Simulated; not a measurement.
Spinel-type γ-Si₃N₄ (space group Fd-3m), the high-pressure phase. The slice is one period of a {100} plane (indices of the conventional cell) through atoms, with edges u (5.51 Å) and v (5.51 Å, at 90° to u); positions are given as fractions (u, v). Atoms: Si at (0.00, 0.00); Si at (0.50, 0.00); N at (0.25, 0.76), 0.1 Å off the plane; N at (0.25, 0.24), 0.1 Å off the plane; N at (0.75, 0.24), 0.1 Å off the plane; N at (0.75, 0.76), 0.1 Å off the plane. Other atoms lie within 1 Å of the plane.

Computed with PBE (plane waves to 420 eV, PAW, scalar-relativistic). k mesh 6×6×6. Inside the PAW spheres the values are not all-electron values, and peaks at nuclei hang on which shells count as valence. Si3N4 was placed on the spinel prototype; this phase is made at high pressure, while the ambient phases have space group No. 159 or 176. Si3N4 was relaxed with its symmetry unable to fall.

```
|0000001111001111000000000011110011110000|
|0000222233333322220000002222333333222200|
|0011335577667755331100113355776677553311|
|0011339999449999331100113399994499993311|
|0000338888008888330000003388880088883300|
|0000225566446655220000002255664466552200|
|0000112233333322110000001122333333221100|
|0000000011111100000000000000111111000000|
|0000000000000000000000000000000000000000|
|0000000000000000000000000000000000000000|
|0000000000000000000000000000000000000000|
|0000000011111100000000000000111111000000|
|0000112233333322110000001122333333221100|
|0000225566446655220000002255664466552200|
|0000338888008888330000003388880088883300|
|0011339999449999331100113399994499993311|
|0011335577667755331100113355776677553311|
|0000222233333322220000002222333333222200|
|0000001111001111000000000011110011110000|
|0000000000000000000000000000000000000000|
```
Scale: ten equal steps from 0.000 (start of '0') to 0.096 (end of '9'), in the order '0123456789'. Values: density of the highest valence band (whole band, smooth part) in e/Å³. The map has 20 points along u (two characters each, u = 0 at the left) and 20 along v (v = 0 in the bottom row). 

**Question.** Around which element is the density of the highest valence band (whole band, smooth part) largest on this plane?

**Answer.** N. Mean over a disc round each atom, of radius 0.45 times the shortest bond: N 0.059, Si 0.008 e/Å³.
